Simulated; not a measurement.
**B₂P and its competing phases**

All numbers below come from DFT PBE, scalar-relativistic, plane waves, PAW. All cells share a 420 eV cutoff and Γ-centred k meshes spaced at most about 0.3 Å⁻¹ (about 0.25 or finer for metals, 2π included). No spin polarisation.

Formation energies are uncorrected and refer to the elements' standard structures at the same level. The references include black phosphorus.

Temperature and zero-point effects are left out. In B2P R-3m an odd number of electrons in the primitive cell allows no gap without spin; a larger cell or a magnetic state could open one. The reference form of P is held partly by dispersion forces, which this level lacks.

The competitors are the elements and 2 reference phases of this chemical system (from databases or known types: B6P, BP), relaxed at the same level; other known phases may be missing.

The candidate was reached from: 4-, 6-connected net, elements by coordination.

Space group R-3m:H (No. 166). a = 3.030 Å, b = 3.030 Å, c = 11.775 Å, α = 90.00°, β = 90.00°, γ = 120.00°
```csv
atom,site,symmetry,x,y,z
B,6c,3m,0.6667,0.3333,0.7627
P,3a,-3m,0.0000,0.0000,0.0000
```

Problem. Is it stable, and against what?

Solution. Not stable. Its formation energy is 0.632 eV/atom. The lowest competing mixture at this composition is this:

```json
{"phase": "BP", "space group": "F-43m (No. 216)", "source": "Materials Project", "share of atoms": "0.5333", "ΔE_f (eV/atom)": "-0.429"}
{"phase": "B6P", "space group": "R-3m (No. 166)", "source": "Materials Project", "share of atoms": "0.4667", "ΔE_f (eV/atom)": "-0.297"}
```

The mixture lies at -0.367 eV/atom, and the candidate lies 1.00 eV/atom above it. The candidate matches no cell in the subsets of the Crystallography Open Database and the Materials Project at hand. The margin is far too high for a likely synthesis. It holds B–B pairs (shortest 1.66 Å).
